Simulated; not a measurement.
Input:

TiSi2:
```
CELL_PARAMETERS angstrom
      0.00000     4.13213     4.28581
      2.40092     0.00000     4.28581
      2.40092     4.13213     0.00000
ATOMIC_POSITIONS crystal
  Si 0.66266 0.33734 0.66266
  Si 0.33734 0.66266 0.33734
  Si 0.58734 0.91266 0.58734
  Si 0.91266 0.58734 0.91266
  Ti 0.00000 0.00000 0.00000
  Ti 0.25000 0.25000 0.25000
```

This is the PBE-relaxed structure.

Task: All from PBE (plane waves, PAW), unless another level is named. Estimate the electronic character.

Result: metallic (no gap).

Task: Predict the formation energy from the elements (no fitted shifts).

Result: -0.56 eV/atom.

Task: Give the density of states at the Fermi level.

Result: 0.39 states/eV per atom (mean over ±0.08 eV).

Space group Fddd. The PBE relaxation kept the symmetry of its start. The run is not spin-polarised. The references are the lowest solids computed at this level, not always the standard phases.

Potentials: the later of the program's two PAW sets.
